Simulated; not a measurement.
Input file for the unnamed code:

Unnamed-code input:
```yaml
crystal:
  lattice:
    - [4.0417300627, 0.0, 0.0]
    - [-2.0208650313, 3.5002409095, 0.0]
    - [0.0, 0.0, 17.42844]
  atoms:
    - { symbol: In, position: [0.3333333333, 0.6666666667, 0.3303] }
    - { symbol: In, position: [0.6666666667, 0.3333333333, 0.6697] }
    - { symbol: In, position: [0.6666666667, 0.3333333333, 0.8303] }
    - { symbol: In, position: [0.3333333333, 0.6666666667, 0.1697] }
    - { symbol: Se, position: [0.3333333333, 0.6666666667, 0.59732] }
    - { symbol: Se, position: [0.6666666667, 0.3333333333, 0.40268] }
    - { symbol: Se, position: [0.6666666667, 0.3333333333, 0.09732] }
    - { symbol: Se, position: [0.3333333333, 0.6666666667, 0.90268] }
kpoints:
  mp_grid: { grid: [8, 8, 2] }
hamiltonian:
  xc: r2scan
  pseudopotentials: { paw: { folder: ./paw }, kind: paw }
scf:
  occupations: { method: gaussian, width: 0.01 }
relax:
  f_tol: 0.01
  max_steps: 60
  cell: { stress_tol: 0.008 }
output: { eigenvalues: true }
```

Output (shortened):

```
Relaxation: its limit of steps is 60 (relax.max_steps)
Pseudopotentials: kind: paw
Pseudopotential: In, paw, valence charge 13
Pseudopotential: Se, paw, valence charge 16
Functional definition: r2SCAN
Crystal: 8 atoms, lattice volume = 246.561 Å³
Basis set: ecut = 500 eV, 6309 PW (Γ), exchange–correlation on 120×120×512 points (64 copies of the dense FFT grid, shifted against one another)
Bands: 70, of which v1, the nominal top of the filled ones, is band 58 counted from 1 (57 counted from 0)
Symmetry: 24 space group operations
Space group: P63/mmc (ITA 194), of the structure as read, at distance tolerance 6.3e-5 Å
k-points: 20 of 128
PAW frozen core: In, regenerated for the run's functional
PAW frozen core: Se, regenerated for the run's functional
Initial density: superposition of atomic densities (chi_scale 0.1, normalization cell, long waves kept (reshape's long-wave potential 0.74 eV rms))
Initial wavefunctions: pseudopotential atomic-orbital guess
Eigensolver: davidson
Functional: x = r2scan, c = r2scan; τ floored in thin density (d = 2e-4 eV/Å³)
all-band conjugate gradients solve this SCF's bands
SCF 1 converged in 9 iterations: F = -44365.519681 eV  dr2 = 1.80e-8
relax step   1: F+E_penalty+E_count = -44365.51968079 eV  Δ(F+E_penalty+E_count) = +0.000e0 eV  max|allowed force component| = 1.413e-2 eV/Å  Δτ_max = 0.0000 Å  P = -0.016 GPa  Ω = 246.561 Å³  (9 SCF iters, dr2 threshold 1.00e-7 eV, accepted)
density extrapolation: transplant  |δρ|_rms = 3.166e-2 e/Å³  SAD shift = 6.632e-2 e/Å³
Crystal: 8 atoms, lattice volume = 247.199 Å³
Initial density: handed on by an earlier stage of this run
Initial wavefunctions: those handed on with the density
the search or the solves at the SCF's close seem to have found levels that the self-consistency loop had missed (the run counts 2) …
SCF 2 converged in 7 iterations: F = -44365.519400 eV  dr2 = 8.90e-9
relax step   2: F+E_penalty+E_count = -44365.51939983 eV  Δ(F+E_penalty+E_count) = +2.810e-4 eV  max|allowed force component| = 2.880e-2 eV/Å  Δτ_max = 0.0108 Å  P = +0.053 GPa  Ω = 247.199 Å³  energy of the carried Pulay correction = -2.565e-5 eV  (7 SCF …
density extrapolation: transplant  |δρ|_rms = 3.163e-2 e/Å³  SAD shift = 4.357e-2 e/Å³
Crystal: 8 atoms, lattice volume = 246.819 Å³
SCF 3 converged in 10 iterations: F = -44365.519755 eV  dr2 = 2.18e-13
relax step   3: F+E_penalty+E_count = -44365.51975467 eV  Δ(F+E_penalty+E_count) = -7.388e-5 eV  max|allowed force component| = 3.171e-4 eV/Å  Δτ_max = 0.0037 Å  P = +0.001 GPa  Ω = 246.819 Å³  energy of the carried Pulay correction = -1.040e-5 eV  (10 SCF iters, accepted)
Crystal: 8 atoms, lattice volume = 246.819 Å³
Initial wavefunctions: pseudopotential atomic-orbital guess (no wavefunctions were taken with the density)
SCF 4 converged in 6 iterations: F = -44365.519761 eV  dr2 = 9.90e-13
relax step   4: F+E_penalty+E_count = -44365.51976125 eV  Δ(F+E_penalty+E_count) = -6.581e-6 eV  max|allowed force component| = 3.172e-4 eV/Å  Δτ_max = 0.0000 Å  P = +0.001 GPa  Ω = 246.819 Å³  stress off target by 2.34e-3 GPa  SCF on the basis re-selected at …
SCF converged after 6 iterations
Stability not checked: this state was not tested for a lower state beside it, because too few of the mixer's solves of this state at the end of the SCF gave a …
Free energy (F): -44365.519761 eV
Harris-Foulkes:  -44365.519761 eV  (|F-HF|=7.28e-12)
Internal energy: -44365.519761 eV  (E = F + TS)
E sigma→0 (E₀):  -44365.519761 eV
Fermi energy:    6.596192 eV
--- Per-component energies (eV) ---
  E_band       = -1999.502950
  E_kinetic    = 1314.449094
  E_local      = -17051.425990  (includes V_loc(G=0)·N_el)
  E_nonlocal   = -106.444758
  E_hartree    = 8257.565252
  E_xc         = -848.052829
  E_vxc        = -765.001175  (∫ρ·V_xc dr)
  E_paw        = -25510.926764  (= ΣΔE_a)
  E_vpaw       = -1952.092050  (= ΣTr[D̂ρ^β])
  E_aug_tail   = -0.000392  (compensation charges beyond the density's cutoff)
  E_vtau       = 45.881846  (kinetic-family band-sum trace: ∫τ·v_τ [+ j·A + Jᵃ·Aᵃ] dr)
  E_ewald      = -10417.486532
  E_core_change = -3.196842  (= ΣΔE_core)
  E_smearing   =  0.000000  (= −TS)
  E_closure    =  0.000000  (closes the sum)
  Σ components = -44365.519761   (vs F -44365.519761, Δ=0.00e0)
--- Forces (eV/Å), atoms counted from 1 ---
  atom   1  In     0.00000000     0.00000000    -0.00031724
  atom   2  In     0.00000000     0.00000000     0.00031724
  atom   3  In     0.00000000     0.00000000    -0.00031724
  atom   4  In     0.00000000     0.00000000     0.00031724
  atom   5  Se     0.00000000     0.00000000    -0.00021145
  atom   6  Se     0.00000000     0.00000000     0.00021145
  atom   7  Se     0.00000000     0.00000000    -0.00021145
  atom   8  Se     0.00000000     0.00000000     0.00021145
  max |Σ_I F_I| component: 7.01e-18 eV/Å
--- Stress (GPa, compression-positive) ---
        0.000548       0.000000       0.000000
        0.000000       0.000548       0.000000
        0.000000       0.000000       0.002339
  P = ⅓ Tr σ = 0.0011 GPa (0.011 kbar)
  The stress holds the Pulay correction. Without it, at fixed plane waves, as pw.x and ABINIT print it: P = -0.0053 GPa
  The stress includes an estimate of the error left by incomplete SCF convergence (largest component  0.0000 GPa …
--- Band table (eV; the first three rows and the last of 20) ---
  k-point 0: bands = ["-41.9852", "-41.9852", "-41.9852", "-41.9852", "-41.9852", "-41.9852", "-41.9852", "-41.9852", "-41.9532", "-41.9532", "-41.9532", "-41.9532", "-41.9531", "-41.9531", "-41.9531", "-41.9531", "-41.9406", "-41.9406", "-41.9406", …
  k-point 1: bands = ["-41.9852", "-41.9852", "-41.9852", "-41.9852", "-41.9852", "-41.9852", "-41.9852", "-41.9852", "-41.9532", "-41.9532", "-41.9532", "-41.9532", "-41.9531", "-41.9531", "-41.9531", "-41.9531", "-41.9406", "-41.9406", "-41.9406", …
  k-point 2: bands = ["-41.9852", "-41.9852", "-41.9852", "-41.9852", "-41.9852", "-41.9852", "-41.9852", "-41.9852", "-41.9532", "-41.9532", "-41.9532", "-41.9532", "-41.9532", "-41.9532", "-41.9531", "-41.9531", "-41.9406", "-41.9406", "-41.9406", …
  k-point 19: bands = ["-41.9851", "-41.9851", "-41.9851", "-41.9851", "-41.9850", "-41.9850", "-41.9850", "-41.9850", "-41.9533", "-41.9533", "-41.9532", "-41.9532", "-41.9532", "-41.9532", "-41.9532", "-41.9532", "-41.9404", "-41.9404", "-41.9404", …
  band table: 70 of 70 bands, residual norms ≤ 1.0e-3 eV
--- Relaxed structure (3 steps of the walk, 2 accepted, 1 SCFs on fresh bases) ---
  F+E_penalty+E_count = -44365.51976125 eV   max|allowed force component| = 3.172e-4 eV/Å   (the final SCF, on the basis selected at the relaxed cell)
to start a new deck from the relaxed geometry:
  cell:  # Å, volume = 246.8193 Å³
    - [4.0433307805567225, -2.8879051217022023e-11, 0.0]
    - [-2.0216653902533515, 3.5016271718801244, 0.0]
    - [0.0, 0.0, 17.432912612060743]
  atoms:
    - { symbol: In, position: [0.3333333333333333, 0.6666666666666666, 0.33026881932018426] }
    - { symbol: In, position: [0.6666666666666669, 0.3333333333333333, 0.6697311806798159] }
    - { symbol: In, position: [0.6666666666666669, 0.3333333333333333, 0.8302688193201844] }
    - { symbol: In, position: [0.3333333333333333, 0.6666666666666666, 0.16973118067981582] }
    - { symbol: Se, position: [0.3333333333333333, 0.6666666666666666, 0.5975324070006927] }
    - { symbol: Se, position: [0.6666666666666669, 0.3333333333333333, 0.4024675929993075] }
    - { symbol: Se, position: [0.6666666666666669, 0.3333333333333333, 0.09753240700069257] }
    - { symbol: Se, position: [0.3333333333333333, 0.6666666666666666, 0.9024675929993078] }
```

Cost: about 4 core-minutes (a rough figure) on shared cores.

Space group P6_3/mmc. The cell was relaxed with r²SCAN under the symmetry of its start. A crystal of weakly bound layers computed without a dispersion correction: the cell and the soft elastic constants depend strongly on that. Spin–orbit coupling is left out wherever it is not named.

Potentials: the earlier of the program's two PAW sets. The files were generated under PBE; for other functionals the program regenerates the frozen cores, and for LDA and PBEsol the local potential too.

The unnamed code is a plane-wave DFT program.
